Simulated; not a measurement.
V2CdO6:
```cif
data_Cd2O12V4
_chemical_formula_sum 'V4 Cd2 O12'
_space_group_name_H-M_alt 'C2/m'
_space_group_IT_number 12
_space_group_name_Hall '-C 2y'
_cell_length_a 10.07667
_cell_length_b 3.57200
_cell_length_c 7.10503
_cell_angle_alpha 90.000
_cell_angle_beta 101.576
_cell_angle_gamma 90.000
loop_
_space_group_symop_operation_xyz
  'x, y, z'
  '-x, -y, -z'
  '-x, y, -z'
  'x, -y, z'
  'x+1/2, y+1/2, z'
  '-x+1/2, -y+1/2, -z'
  '-x+1/2, y+1/2, -z'
  'x+1/2, -y+1/2, z'
loop_
_atom_site_label
_atom_site_type_symbol
_atom_site_symmetry_multiplicity
_atom_site_Wyckoff_symbol
_atom_site_fract_x
_atom_site_fract_y
_atom_site_fract_z
_atom_site_occupancy
V1 V 4 i 0.24172 0.00000 0.17682 1
Cd1 Cd 2 c 0.50000 0.50000 0.50000 1
O1 O 4 i 0.09710 0.00000 0.24640 1
O2 O 4 i 0.25880 0.50000 0.10454 1
O3 O 4 i 0.36841 0.00000 0.37180 1
```
(The calculation used a cell of 9 atoms; values per cell refer to that cell.)

Relaxed with PBEsol.

### Question
Which orbitals make up the states near the band edges in plane-wave PAW PBEsol?

### Answer
Top 1 eV of the valence band: O 2p 91 %. Bottom 1 eV of the conduction band: V 3d 73 %, O 2p 21 %. Projections are on Löwdin-orthogonalised atomic valence shells; empty p or d shells of many metals are not among them.

### Question
Tabulate the density of states.

### Answer
States/eV per cell of 9 atoms, in 0.25 eV bins, energy from the valence-band maximum.

```tsv
E (eV)	total	O 2p	V 3d	Cd 4d
-6.45	0.00	0.00	0.00	0.00
-6.20	10.75	1.87	0.30	8.50
-5.95	6.26	0.88	0.14	5.16
-5.70	17.86	1.37	0.24	16.16
-5.45	5.12	0.25	0.05	4.80
-5.20	3.89	2.62	0.93	0.18
-4.95	2.91	2.00	0.70	0.09
-4.70	2.42	1.67	0.56	0.08
-4.45	6.44	4.26	1.54	0.15
-4.20	2.52	1.63	0.57	0.10
-3.95	4.49	2.88	1.05	0.19
-3.70	5.99	3.97	1.48	0.21
-3.45	6.63	4.46	1.71	0.19
-3.20	8.51	5.93	2.03	0.25
-2.95	6.87	4.95	1.46	0.19
-2.70	6.29	4.38	1.47	0.19
-2.45	10.15	7.25	2.27	0.26
-2.20	8.76	6.44	1.73	0.24
-1.95	6.78	5.00	1.23	0.29
-1.70	8.56	6.41	1.37	0.44
-1.45	8.73	6.94	1.08	0.37
-1.20	9.15	7.80	0.75	0.28
-0.95	7.15	6.24	0.43	0.28
-0.70	9.03	8.16	0.38	0.26
-0.45	8.56	8.01	0.21	0.20
-0.20	9.55	8.87	0.16	0.38
0.05	0.65	0.60	0.01	0.03
0.30	0.00	0.00	0.00	0.00
0.55	0.00	0.00	0.00	0.00
0.80	0.00	0.00	0.00	0.00
1.05	0.00	0.00	0.00	0.00
1.30	0.00	0.00	0.00	0.00
1.55	0.00	0.00	0.00	0.00
1.80	0.00	0.00	0.00	0.00
2.05	0.00	0.00	0.00	0.00
2.30	0.00	0.00	0.00	0.00
2.55	2.02	0.30	1.56	0.00
2.80	7.99	1.48	6.03	0.02
3.05	3.11	0.71	2.23	0.02
3.30	2.88	0.87	1.91	0.04
3.55	9.44	2.31	6.41	0.01
3.80	5.33	1.33	3.56	0.00
4.05	5.72	1.56	3.52	0.01
4.30	6.04	1.80	3.70	0.01
4.55	5.77	1.85	3.53	0.01
4.80	3.13	0.75	1.72	0.00
5.05	4.36	1.20	2.42	0.01
5.30	6.05	1.86	3.46	0.02
5.55	4.45	1.39	2.53	0.01
5.80	5.90	1.94	3.36	0.01
6.05	3.20	1.08	1.78	0.00
6.30	3.29	1.16	1.69	0.00
6.55	2.63	0.94	1.20	0.00
6.80	1.08	0.33	0.24	0.00
7.05	1.40	0.44	0.25	0.00
7.30	1.23	0.36	0.18	0.00
```

The first step of the workflow began from a Materials Project structure, measured or hypothetical; the Crystallography Open Database files this formula in space group No. 12, but the cells were not matched. Its standing as an ambient phase is unchecked. The cell was relaxed with PBEsol under the symmetry of its start; its stability against distortions is not shown here. The run is not spin-polarised. No Hubbard U is applied. Spin–orbit coupling is left out wherever it is not named.

Potentials: the later of the program's two PAW sets.
